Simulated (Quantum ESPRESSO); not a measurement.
## ScF₃ (changed cell): field gradients at the nuclei

```
CELL_PARAMETERS angstrom
      2.87273     1.65857     2.35612
     -2.87273     1.65857     2.35612
      0.00000    -3.31714     2.35612
ATOMIC_POSITIONS crystal
  Sc 0.00000 0.00000 0.00000
  F  0.50000 0.99540 0.00460
  F  0.00460 0.50000 0.99540
  F  0.99540 0.00460 0.50000
```
The cell was made here from a computed Materials Project entry: F2 and its equivalents moved by 0.04 Å along (-0.50, 0.87, 0.00), space group kept. The parent is ScF3 in R32; whether this form has been observed was not checked. Stability against distortions was not tested. The run has no spin polarisation.

Principal values are ordered |Vxx| ≤ |Vyy| ≤ |Vzz|, η = (Vxx − Vyy)/Vzz, and C_Q = eQVzz/h is given by its size. Cores are frozen. Against all-electron runs on small test molecules, this scheme's |Vzz| missed by −6 to +4 % (−29 % in KF) on F. Static lattice: thermal averaging is not included.

Quadrupole moments taken as inputs (sizes, barn, from the tables of PySCF and pymatgen): ⁴⁵Sc 0.22.

What do the calculations give at each independent site (field gradients by a PBE PAW density (pw.x of a modified build of Quantum ESPRESSO, JTH datasets) with the all-electron reconstruction of Petrilli and co-workers, 22.5 Ha, k-mesh 6×6×6 through Γ)?


```
site               site symmetry  Vzz (a.u.)   η_Q       ∣C_Q∣ (MHz)
-----------------  -------------  ----------  ----  ----------------
Sc (atom 1)                   32  under 0.02     –  under 1.0 (⁴⁵Sc)
F (atoms 2, 3, 4)              2       0.667  0.00                 –
```
